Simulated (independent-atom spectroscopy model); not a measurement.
# Electron backscattering and penetration of Cs₂Hg₃S₄

Material: Cs₂Hg₃S₄, density 6.069 g/cm³ (from a DFT-relaxed cell). Monte Carlo simulation with 6000 electron tracks, free-atom Dirac elastic cross sections and the Joy-Luo stopping power; no straggling, secondaries or channelling.

Beam tilt 45° from the normal.

| beam (keV) | backscatter coefficient | mean exit energy / beam energy | depth holding 99 % of tracks (nm) | median deposition depth (nm) | radius holding 90 % of exits (nm) |
| --- | --- | --- | --- | --- | --- |
| 3 | 0.49 | 0.75 | 94 | 23 | 49 |
| 7 | 0.50 | 0.77 | 310 | 80 | 170 |
| 50 | 0.54 | 0.80 | 6600 | 1800 | 3500 |

Run: 1.8 s of CPU time on 1 thread of Intel(R) Xeon(R) Processor @ 2.60GHz (shared host), peak memory 0.87 GiB.
